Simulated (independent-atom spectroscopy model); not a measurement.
## X-ray reflectivity of In / Al₂O₃

Simulated: specular X-ray reflectivity by Parratt recursion with Névot-Croce roughness and Henke factors; no beam divergence or background; θ is the grazing angle of incidence, not 2θ. Photon energy 17479.3 eV; layers from the top.

| layer | density (g/cm³) | thickness (nm) | roughness of its top (nm) |
| --- | --- | --- | --- |
| In | 6.91 | 13.8 | 0.37 |
| Al₂O₃ | 3.95 | substrate | 0.24 |

(θ (°), log₁₀ R): (0.080, -0.01), (0.110, -0.02), (0.140, -0.09), (0.170, -0.37), (0.200, -1.23), (0.230, -1.83), (0.260, -1.65), (0.290, -1.90), (0.320, -2.52), (0.350, -2.77), (0.380, -2.52), (0.410, -2.59), (0.440, -2.98), (0.470, -3.52), (0.500, -3.29), (0.530, -3.13), (0.560, -3.29), (0.590, -3.76), (0.620, -4.09), (0.650, -3.74), (0.680, -3.65), (0.710, -3.87), (0.740, -4.42), (0.770, -4.52), (0.800, -4.15), (0.830, -4.11), (0.860, -4.40), (0.890, -5.02), (0.920, -4.88), (0.950, -4.53), (0.980, -4.54), (1.010, -4.89), (1.040, -5.61), (1.070, -5.22), (1.100, -4.90), (1.130, -4.96), (1.160, -5.38), (1.190, -6.19), (1.220, -5.55), (1.250, -5.26), (1.280, -5.36), (1.310, -5.87), (1.340, -6.75), (1.370, -5.87), (1.400, -5.62), (1.430, -5.76), (1.460, -6.38), (1.490, -7.20), (1.520, -6.18), (1.550, -5.98)

The reflectivity stays below one half from 0.17° on. Away from its ends the grid shows 10 minima deeper than 0.02 in log₁₀ R, and log₁₀ R is -6.0 at 1.55°.
